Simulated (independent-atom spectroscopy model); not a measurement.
Simulated: angle-resolved photoelectron peak ratio of a uniform film on a substrate, with effective attenuation lengths from TPP-2M inelastic mean free paths (nominal band gaps) corrected for elastic scattering by the single-scattering albedo, Dirac-Hartree-Slater cross sections, magic-angle geometry in the dipole approximation. Angles are from the surface normal. Film SrTiO₃ (4.87 g/cm³) on Si (2.33 g/cm³), photon energy 1253.6 eV, peaks O 1s (film) and Si 2s (substrate).

Attenuation lengths: 1.28 nm for the film peak in the film, 1.83 nm for the substrate peak in the film and 2.33 nm in the substrate.

**Question.** The model is R = R∞·[1 − exp(−d/(L_f cos θ))]/exp(−d/(L_s cos θ)), with L_f and L_s the lengths of the film and substrate peaks in the film, and R∞ = 1.745 the ratio of the two bulk signals. How thick is the film?

```tsv
emission angle (°)	film/substrate ratio
0	8.12
10	8.36
20	9.15
30	10.8
40	14.1
45	17.1
50	21.7
55	29.9
```

**Answer.** d = 3.0 nm. At normal emission 1 − exp(−d/L_f) = 0.904 and exp(−d/L_s) = 0.194, which gives R ≈ 8.12.
